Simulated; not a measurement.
**A decomposition energy, worked out: CoSi4**

Theory: DFT PBE, scalar-relativistic, plane waves, PAW. Settings: cutoff 420 eV, Γ-centred meshes spaced at most about 0.3 Å⁻¹, and about 0.25 Å⁻¹ or finer for metals (2π included), Gaussian smearing. No spin polarisation.

The zero of energy is the elements' standard structures at the same level; no fitted shifts are applied.

All energies are static (0 K, no zero-point motion).

A trial structure of CoSi4 (reached from: random cell; relaxed: space group P6/mmm (No. 191), a = 4.121 Å, c = 5.039 Å) has a formation energy of 0.301 eV/atom. It holds Si–Si bonds in all directions (shortest 2.38 Å). At its composition the lowest mixture among the elements and 5 reference phases computed alike (others may be missing) consists of these:

```json
{"phase": "Si (solid)", "source": "element", "ΔE_f (eV/atom)": "-0.001"}
{"phase": "CoSi2 (Fm-3m)", "source": "Materials Project", "ΔE_f (eV/atom)": "-0.468"}
```

The lowest database cell of Si (-0.001) lies slightly below the reference, hence the non-zero entry.

Q: Write the balanced decomposition and find its energy per atom, per formula unit and per mole of formula units.

A: Balancing Co and Si gives CoSi4 → 2 Si + CoSi2. The left side holds 5 atoms, and the products take 2/5 (Si) and 3/5 (CoSi2) of them. The mixture therefore lies at 2/5 × (-0.001) + 3/5 × (-0.468) = -0.281 eV/atom. The reaction energy is -0.281 − (0.301) = -0.582 eV/atom. Times 5 atoms that is -2.910 eV per CoSi4, and times 96.485 it is -281 kJ per mole of CoSi4. Decomposition is downhill, so the trial structure is unstable against this mixture.
